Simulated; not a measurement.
YN (rock salt)

```
YN
1.0
    0.00000     2.45292     2.45292
    2.45292     0.00000     2.45292
    2.45292     2.45292     0.00000
Y N
1 1
Direct
  0.50000   0.50000   0.50000
  0.00000   0.00000   0.00000
```

E(V) scan at fixed shape, V₀ the volume above. Symmetry pins the atoms to their sites.

These are PBE (plane waves to 420 eV, PAW, scalar-relativistic) values and carry that method's errors. k mesh 12×12×12 (Γ-centred), Fermi-Dirac smearing 0.05 eV. Energies are smeared free energies. Stress and pressure are positive under compression. The relaxation of YN began in Pnma and ended in this group. YN is run without spin polarisation. YN was relaxed with its symmetry unable to fall. ΔE is measured from the relaxed starting cell.

```csv
V (Å³/atom),ΔE (meV/atom)
12.397,253.5
12.988,131.7
13.578,54.3
14.168,12.6
14.759,0.0
15.349,withheld
15.939,41.1
16.530,86.6
17.120,144.8
```

Task: Fit a third-order Birch-Murnaghan form (E₀, V₀, B₀, B₀′ free) to the given rows and predict ΔE at V = 15.349.

Result: Least squares on the 8 given rows: ΔE = E₀ + (9V₀B₀/16)·y²·[2 + (B₀′ − 4)y], y = (V₀/V)^(2/3) − 1, with V₀ = 14.760 Å³/atom, B₀ = 158.9 GPa (160.2 GPa = 1 eV/Å³; the term in eV is multiplied by 1000), B₀′ = 4.19, E₀ = 0.06 meV/atom; root-mean-square residual 0.08 meV/atom. At 15.349 the fit gives 11.0 meV/atom; the calculation gives 11.0 meV/atom, the same to the digits shown. For the pressure the fit gives -5.7 GPa against the computed -5.8 GPa.

(A scan under strain: stresses follow from slopes of the energy per volume, elastic moduli from its curvatures.)
